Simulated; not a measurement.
Input file for the program:

Input:
```yaml
crystal:
  lattice:
    - [2.1905940075, 1.2647400399, 3.8446913732]
    - [-2.1905940075, 1.2647400399, 3.8446913732]
    - [0.0, -2.5294800798, 3.8446913732]
  atoms:
    - { symbol: Sb, position: [0.2322350505, 0.2322350505, 0.2322350505] }
    - { symbol: Sb, position: [0.7677649495, 0.7677649495, 0.7677649495] }
kpoints:
  mp_grid: { grid: [11, 11, 11] }
basis: { xc_grid: 2 }
hamiltonian:
  xc: pbe
  pseudopotentials: { kind: paw }
scf:
  occupations: { method: gaussian, width: 0.05 }
relax:
  f_tol: 0.01
  max_steps: 60
  cell: { stress_tol: 0.008 }
output: { eigenvalues: true }
```

Output (shortened):

```
Pseudopotential: Sb, paw, valence charge 15
Functional definition: PBE
Crystal: 2 atoms, lattice volume = 63.911 Å³
Basis set: ecut = 420 eV, 1273 PW (Γ), exchange–correlation on 64×64×64 points (8 copies of the dense FFT grid, shifted against one another)
Bands: 19, of which v1, the nominal top of the filled ones, is band 15 counted from 1 (14 counted from 0)
Symmetry: 12 space group operations
Space group: R-3m (ITA 166), of the structure as read, at distance tolerance 4.0e-5 Å
k-points: 146 of 1331
the last iteration of the SCF fills more bands at one k-point than at another …
SCF 1 converged in 6 iterations: F = -12968.980073 eV  dr2 = 5.32e-9
relax step   1: F+E_penalty+E_count = -12968.98007307 eV  Δ(F+E_penalty+E_count) = +0.000e0 eV  max|allowed force component| = 4.121e-2 eV/Å  Δτ_max = 0.0000 Å  P = -0.016 GPa  Ω = 63.911 Å³  (6 SCF iters, dr2 threshold 1.00e-7 eV, accepted)
Crystal: 2 atoms, lattice volume = 63.768 Å³
Basis set: ecut = 420 eV, 1285 PW (Γ), exchange–correlation on 64×64×64 points (8 copies of the dense FFT grid, shifted against one another)
the last iteration of the SCF fills more bands at one k-point than at another …
SCF 2 converged in 6 iterations: F = -12968.980158 eV  dr2 = 2.33e-11
relax step   2: F+E_penalty+E_count = -12968.98015802 eV  Δ(F+E_penalty+E_count) = -8.495e-5 eV  max|allowed force component| = 4.021e-2 eV/Å  Δτ_max = 0.0084 Å  P = -0.078 GPa  Ω = 63.768 Å³  energy of the carried Pulay correction = +2.738e-5 eV  (6 SCF …
Crystal: 2 atoms, lattice volume = 63.775 Å³
the last iteration of the SCF fills more bands at one k-point than at another …
SCF 3 converged in 6 iterations: F = -12968.980355 eV  dr2 = 5.18e-12
relax step   3: F+E_penalty+E_count = -12968.98035503 eV  Δ(F+E_penalty+E_count) = -1.970e-4 eV  max|allowed force component| = 9.098e-4 eV/Å  Δτ_max = 0.0038 Å  P = -0.006 GPa  Ω = 63.775 Å³  energy of the carried Pulay correction = +2.603e-5 eV  (6 SCF …
Crystal: 2 atoms, lattice volume = 63.766 Å³
the last iteration of the SCF fills more bands at one k-point than at another …
SCF 4 converged in 7 iterations: F = -12968.980358 eV  dr2 = 3.94e-16
relax step   4: F+E_penalty+E_count = -12968.98035809 eV  Δ(F+E_penalty+E_count) = -3.053e-6 eV  max|allowed force component| = 8.101e-4 eV/Å  Δτ_max = 0.0001 Å  P = -0.003 GPa  Ω = 63.766 Å³  energy of the carried Pulay correction = +2.790e-5 eV  (7 SCF …
Crystal: 2 atoms, lattice volume = 63.748 Å³
the last iteration of the SCF fills more bands at one k-point than at another …
SCF 5 converged in 6 iterations: F = -12968.980363 eV  dr2 = 2.19e-14
relax step   5: F+E_penalty+E_count = -12968.98036273 eV  Δ(F+E_penalty+E_count) = -4.643e-6 eV  max|allowed force component| = 3.311e-5 eV/Å  Δτ_max = 0.0003 Å  P =  0.000 GPa  Ω = 63.748 Å³  energy of the carried Pulay correction = +3.132e-5 eV  (6 SCF …
Crystal: 2 atoms, lattice volume = 63.748 Å³
the last iteration of the SCF fills more bands at one k-point than at another …
SCF 6 converged in 10 iterations: F = -12968.980334 eV  dr2 = 7.41e-19
relax step   6: F+E_penalty+E_count = -12968.98033383 eV  Δ(F+E_penalty+E_count) = +2.890e-5 eV  max|allowed force component| = 3.369e-5 eV/Å  Δτ_max = 0.0000 Å  P = +0.000 GPa  Ω = 63.748 Å³  stress off target by 1.45e-3 GPa  SCF on the basis re-selected at …
SCF converged after 10 iterations
Stability not checked: this state was not tested for a lower state beside it, because too few of the mixer's solves of this state at the end of the SCF gave a …
Free energy (F): -12968.980334 eV
Harris-Foulkes:  -12968.980334 eV  (|F-HF|=9.09e-12)
Internal energy: -12968.980305 eV  (E = F + TS)
E sigma→0 (E₀):  -12968.980320 eV
Entropy (-TS):   -0.000029 eV (-0.014 meV/atom)
Fermi energy:    9.332275 eV
--- Per-component energies (eV) ---
  E_band       = -359.534184
  E_kinetic    = 412.720239
  E_local      = -3280.363047  (includes V_loc(G=0)·N_el)
  E_nonlocal   = 723.995035
  E_hartree    = 1481.997562
  E_xc         = -276.358437
  E_vxc        = -191.754835  (∫ρ·V_xc dr)
  E_paw        = -9150.270150  (= ΣΔE_a)
  E_vpaw       = -988.126696  (= ΣTr[D̂ρ^β])
  E_aug_tail   = -0.000003  (compensation charges beyond the density's cutoff)
  E_ewald      = -2880.701504
  E_smearing   = -0.000029  (= −TS)
  E_closure    = 0.000000  (closes the sum)
  Σ components = -12968.980334   (vs F -12968.980334, Δ=0.00e0)
--- Forces (eV/Å), atoms counted from 1 ---
  atom   1  Sb     0.00000000     0.00000000     0.00003369
  atom   2  Sb     0.00000000     0.00000000    -0.00003369
  max |Σ_I F_I| component: 9.25e-18 eV/Å
--- Stress (GPa, compression-positive) ---
        0.000902       0.000000       0.000000
        0.000000       0.000902       0.000000
        0.000000       0.000000      -0.001451
  P = ⅓ Tr σ = 0.0001 GPa (0.001 kbar)
--- Band table (eV; the first three rows and the last of 146) ---
  k-point 0: bands = ["-20.0804", "-20.0804", "-20.0067", "-20.0067", "-19.9820", "-19.9103", "-19.9103", "-19.9031", "-19.8385", "-19.8385", "-3.0450", "4.2043", "7.3327", "7.5988", "7.5988", "11.2653", "11.8740", "11.8740", "14.5247"]
  k-point 1: bands = ["-20.0778", "-20.0764", "-20.0053", "-20.0043", "-19.9804", "-19.9121", "-19.9114", "-19.9049", "-19.8426", "-19.8413", "-2.9584", "3.8691", "7.3674", "7.5744", "7.6897", "11.2417", "11.6313", "11.6826", "14.1195"]
  k-point 2: bands = ["-20.0705", "-20.0647", "-20.0017", "-19.9976", "-19.9756", "-19.9174", "-19.9154", "-19.9095", "-19.8539", "-19.8493", "-2.6999", "3.0594", "7.3672", "7.5174", "7.9508", "10.9173", "11.1245", "11.1976", "13.9643"]
  k-point 145: bands = ["-20.0434", "-20.0424", "-19.9928", "-19.9916", "-19.9670", "-19.9209", "-19.9200", "-19.9168", "-19.8801", "-19.8790", "-1.6072", "0.6170", "6.9355", "7.7568", "8.8068", "9.8469", "9.9010", "11.3121", "15.7782"]
--- Relaxed structure (5 steps of the walk, 5 accepted, 1 SCFs on fresh bases) ---
  F+E_penalty+E_count = -12968.98033383 eV   max|allowed force component| = 3.369e-5 eV/Å   (the final SCF, on the basis selected at the relaxed cell)
  cell:  # Å, volume = 63.7479 Å³
    - [2.187428027122755, 1.2629121602922544, 3.845987851457915]
    - [-2.187428027122755, 1.2629121602922544, 3.845987851457915]
    - [0.0, -2.5258243205845092, 3.845987851457915]
  atoms:
    - { symbol: Sb, position: [0.23267453980101765, 0.23267453980101765, 0.23267453980101768] }
    - { symbol: Sb, position: [0.7673254601989821, 0.7673254601989821, 0.7673254601989822] }
```

Cost: about 60 core-seconds (a rough figure) on shared cores.

The cell was relaxed with PBE under the symmetry of its start. Scalar-relativistic: spin–orbit coupling is off unless named, which matters more the heavier the elements.

Potentials: the later of the program's two PAW sets.

The program is a plane-wave DFT code.
